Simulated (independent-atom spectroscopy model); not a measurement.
# Ion backscattering of La₃YbBeS₇

Material: La₃YbBeS₇, density 4.946 g/cm³ (from a DFT-relaxed cell). Simulated ion backscattering from a thin film (Rutherford cross sections with L'Ecuyer screening, mean atomic weights, no energy loss or resonances); ideal resolution, and atoms about as light as the ion give no peak.

Input settings:

```yaml
task: "rbs"
elements: ["La", "Yb", "Be", "S"]
counts: [3, 1, 1, 7]
density: 4.946   # g/cm^3
ion: "Li"
ion_energy: 3.0   # MeV
scattering_angle: 165   # deg
```

Conditions: 3 MeV ⁷Li ions, scattering angle 165°.

| energy (keV) | assignment | relative intensity | kinematic factor | cross section (b/sr) |
| --- | --- | --- | --- | --- |
| 49 | Be | 0.027 | 0.0164 | 0.00347 |
| 1251 | S | 17.0 | 0.4169 | 0.312 |
| 2459 | La | 100.0 | 0.8197 | 4.29 |
| 2558 | Yb | 50.2 | 0.8526 | 6.45 |

Q: How do the shares of the listed intensity compare with the atomic fractions?

A: La: 59.8 % of the intensity, 25.0 % of the atoms; Yb: 30.0 % of the intensity, 8.3 % of the atoms; S: 10.1 % of the intensity, 58.3 % of the atoms; Be: 0.0 % of the intensity, 8.3 % of the atoms. The Rutherford cross section grows roughly as Z².
